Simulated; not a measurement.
A starting guess for Ge$_{2}$Os:

```
CELL_PARAMETERS angstrom
      0.00000     4.14126     4.28322
      2.40447     0.00000     4.28322
      2.40447     4.14126     0.00000
ATOMIC_POSITIONS crystal
  Ge 0.66350 0.33650 0.66350
  Ge 0.33650 0.66350 0.33650
  Ge 0.58650 0.91350 0.58650
  Ge 0.91350 0.58650 0.91350
  Os 0.00000 0.00000 0.00000
  Os 0.25000 0.25000 0.25000
```

What pressure and largest force component does PBEsol (plane waves, PAW) find here?

12.4 GPa and 0.29 eV/Å.

Cell and atoms are relaxed under the start's symmetry. What changes?

The volume grows by 5.5 % and the energy changes by -178 meV/atom; space group Fddd. Structure at the end of this first relaxation, on a coarse k-mesh:
```
CELL_PARAMETERS angstrom
      0.00000     3.97391     4.93039
      2.29604     0.00000     4.93039
      2.29604     3.97391     0.00000
ATOMIC_POSITIONS crystal
  Ge 0.66948 0.33052 0.66948
  Ge 0.33052 0.66948 0.33052
  Ge 0.58052 0.91948 0.58052
  Ge 0.91948 0.58052 0.91948
  Os 0.00000 0.00000 0.00000
  Os 0.25000 0.25000 0.25000
```

The cell is a constructed one: a structure type filled with these elements; neither database checked (COD, Materials Project) lists it. Whether it is the stable phase at ambient conditions was not checked. Symmetry was held in the PBEsol relaxation; its stability against distortions is not shown here. The run is not spin-polarised. Scalar-relativistic: spin–orbit coupling is off unless named, which matters more the heavier the elements.

Potentials: the earlier of the program's two PAW sets. The files were generated under PBE; for other functionals the program regenerates the frozen cores, and for LDA and PBEsol the local potential too.
